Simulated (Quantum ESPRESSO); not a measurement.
Field gradients of NaLaS$_{2}$ from the PAW reconstruction of the field gradient on a scalar-relativistic PBE ground state (a modified build of Quantum ESPRESSO, JTH datasets), 30 Ha, k-mesh 6×6×6 through Γ:

```xyz
8
Lattice="-2.8967 2.8967 6.0800 2.8967 -2.8967 6.0800 2.8967 2.8967 -6.0800" Properties=species:S:1:pos:R:3 pbc="T T T"
Na     0.0000     0.0000     0.0000
Na     0.0000     2.8967     3.0400
La     2.8967     0.0000     3.0400
La     0.0000     0.0000     6.0800
S      2.8967     0.0000     5.9209
S      0.0000     0.0000     8.9609
S      0.0000     0.0000     3.1990
S      2.8967     0.0000     0.1591
```
The geometry is a computed Materials Project entry, not a measured one. It is NaLaS2 in I4₁/amd; whether this form has been observed was not checked. Stability against distortions was not tested. The run has no spin polarisation.

Vzz is the sum of three terms, each taken along its main axis: the smooth valence density, the ions (nucleus and frozen core) with the augmentation charges of all other spheres, and the all-electron minus smooth density in the atom's own sphere. The split hangs on the datasets.  Cores are frozen. Against all-electron runs on small test molecules, this scheme's |Vzz| missed by −3 % on S. Na, La had no test against all-electron runs. Spin–orbit coupling is left out, a limit on La.

| site | smooth valence density | ions and other spheres | own sphere | Vzz (a.u.) |
|---|---|---|---|---|
| Na (atoms 1, 2) | 0.069 | -0.065 | ___ | ___ |
| La (atoms 3, 4) | -0.024 | 0.025 | ___ | ___ |
| S (atoms 5, 6, 7, 8) | 0.144 | -0.133 | ___ | ___ |

Question: Complete the blanks.

Answer: 
- Na (atoms 1, 2), own sphere: 0.076
- Na (atoms 1, 2), Vzz (a.u.): 0.081
- La (atoms 3, 4), own sphere: -0.399
- La (atoms 3, 4), Vzz (a.u.): -0.399
- S (atoms 5, 6, 7, 8), own sphere: 0.053
- S (atoms 5, 6, 7, 8), Vzz (a.u.): 0.064
